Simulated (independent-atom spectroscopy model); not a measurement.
# Simulated characterisation of Sr₂CuBr₂O₂

Density 5.24 g/cm³ (from a cell in the Crystallography Open Database); formula mass 431 g/mol; mass fractions Sr 40.7 %, Cu 14.8 %, Br 37.1 %, O 7.4 %.

**Ion backscattering.** Calculated for a thin film: kinematic factor at the mean atomic weight, Rutherford cross section in the laboratory frame with L'Ecuyer screening, area = atoms × cross section. Energy loss, isotope splitting and nuclear resonances are left out, resolution is ideal, and atoms about as light as the ion give no peak.

Conditions: 2 MeV ⁴He ions, scattering angle 165°.

```
energy (keV)  assignment  relative intensity  kinematic factor  cross section (b/sr)
         732           O                 3.9            0.3659                0.0757
        1561          Cu                29.1            0.7804                  1.11
        1642          Br                84.8            0.8211                  1.63
        1671          Sr               100.0            0.8355                  1.92
```

**Neutron scattering length density.** Computed from tabulated neutron scattering lengths and cross sections; absorption goes as the wavelength, and magnetic scattering is left out.

Wavelength 2.5 Å.

```
Scattering length density                                : 3.44 × 10⁻⁶ Å⁻²
Critical q                                               : 0.0132 Å⁻¹
Absorption coefficient                                   : 0.205 cm⁻¹
Incoherent coefficient                                   : 0.00638 cm⁻¹
N × coherent cross section (no crystal structure)        : 0.293 cm⁻¹
1/e length, absorption and incoherent                    : 47.3 mm
X-ray scattering length density at Cu Kα (rₑNΣf₁, Henke) : 38.6 × 10⁻⁶ Å⁻²
```
